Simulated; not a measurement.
BeS, in the lowest of the structures calculated here: F-43m (No. 216), cF8, zinc blende type; a = b = c = 4.868 Å, α = β = γ = 90.00°; S 4c (0.250, 0.250, 0.250); Be 4a (0.000, 0.000, 0.000). Calculation: r2SCAN (plane waves to 500 eV, PAW, scalar-relativistic). Element references, the lowest calculated here: Be (P6₃/mmc), S (Fddd).

Total energies (eV/atom, σ → 0; comparable only within this code, potentials and settings):

```tsv
phase	E (eV/atom)
BeS (F-43m)	-500.798
Be (P6₃/mmc)	-93.338
S (Fddd)	-905.816
```

**Question.** What is the formation energy of this F-43m form of BeS from the elements?

**Answer.** E_f = -500.798 − [1 × (-93.338) + 1 × (-905.816)] / 2 = -1.22 eV/atom (-2.4 eV per formula unit).

Static energies, no anion corrections, no zero-point energy. Values are rounded to 0.01 eV/atom. The compounds carry no spin polarisation.
